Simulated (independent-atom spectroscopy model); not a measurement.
X-ray fluorescence of Tb₂Al₆Si₄Pt

Material: Tb₂Al₆Si₄Pt, density 5.144 g/cm³ (from a cell in the Crystallography Open Database). Calculated with the Sherman equation for a thick sample under monochromatic light: primary fluorescence only, ideal detector. Only a fixed set of main lines is modelled (Kα, Kβ; from Sc Lℓ, Lη, Lα, Lβ1-4,6,15, Lγ1-3; from Gd Mα and Mβ, which are rough), and Siegbahn partners within 80 eV are merged at their weighted mean. Lines under 1 keV or 0.3 % are left out.

Conditions: 12 keV photons, incidence 45°, take-off 45° from the surface.

```
energy (keV)  assignment  relative intensity  depth (μm)
       1.239    Tb Mα1,2                0.71        0.79
       2.050    Pt Mα1,2                 1.6        0.54
       2.127       Pt Mβ                0.57        0.58
       5.546       Tb Lℓ                 2.2         3.3
       6.269    Tb Lα1,2                65.9         4.1
       6.284       Tb Lη                 1.1         4.1
       6.940      Tb Lβ4                 7.5         4.8
       6.977      Tb Lβ1                46.3         4.8
       7.097      Tb Lβ3                10.9         4.9
       7.116      Tb Lβ6                0.78         5.0
       7.367   Tb Lβ2,15                14.2         5.2
       8.105      Tb Lγ1                 7.5         4.4
       8.266       Pt Lℓ                 4.8         4.0
       8.413    Tb Lγ2,3                 3.8         4.1
       9.362      Pt Lα2                11.2         4.6
       9.443      Pt Lα1               100.0         4.6
      10.840      Pt Lβ6                 1.6         5.6
      11.248   Pt Lβ2,15                26.2         5.9
```

The depth is the 1/e sampling depth of each line in this geometry.

No peak is listed for Al, Si: its lines are not excited, lie outside the range or fall under the cut.
